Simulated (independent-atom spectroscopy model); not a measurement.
## Rb₂WBr₆: ion backscattering

Material: Rb₂WBr₆, density 4.803 g/cm³ (from a cell in the Crystallography Open Database). Simulated ion backscattering from a thin film (Rutherford cross sections with L'Ecuyer screening, mean atomic weights, no energy loss or resonances); ideal resolution, and atoms about as light as the ion give no peak.

Input settings:

```yaml
task: "rbs"
elements: ["Rb", "W", "Br"]
counts: [2, 1, 6]
density: 4.803   # g/cm^3
ion: "He"
ion_energy: 1.5   # MeV
scattering_angle: 160   # deg
```

Conditions: 1.5 MeV ⁴He ions, scattering angle 160°.

| energy (keV) | assignment | relative intensity | kinematic factor | cross section (b/sr) |
| --- | --- | --- | --- | --- |
| 1235 | Br | 100.0 | 0.8232 | 2.96 |
| 1251 | Rb | 37.3 | 0.8338 | 3.31 |
| 1378 | W | 73.8 | 0.9190 | 13.1 |
